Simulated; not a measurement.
GaN (wurtzite, space group No. 186) at seven volumes, r²SCAN (plane waves, PAW), shape and atoms relaxed at each. One row is withheld.

```tsv
V (Å³/atom)	P (GPa)	gap on the k-mesh (eV)
10.348	22.72	3.01
10.689	13.91	2.78
11.030	6.40	2.56
11.371	0.00	2.35
11.713	?	?
12.054	-10.11	1.94
12.395	-14.06	1.75
```

Q: Fit the shown pressures and predict the withheld one.

A: P = (3/2)B₀(x^(7/2) − x^(5/2))[1 + (3/4)(B′ − 4)(x − 1)] with x = (V₀/V)^(2/3). Least squares on the six rows gives V₀ = 11.371 Å³/atom, B₀ = 196 GPa, B′ = 4.32. At V = 11.713, x = 0.9804 and P = -5.45 GPa. The run itself gave -5.46 GPa.

Q: Do the same for the gap.

A: A parabola in y = ln(V/V₀) gives E_g = 2.35 + (-7.0)y + (0)y² eV; at y = 0.0296 that is 2.14 eV. The run gave 2.14 eV.

Space group P6_3mc (wurtzite). The r²SCAN relaxation kept the symmetry of its start; phonons on a q-mesh show no instability. Scalar-relativistic: spin–orbit coupling is off unless named, which matters more the heavier the elements.

Potentials: the later of the program's two PAW sets.
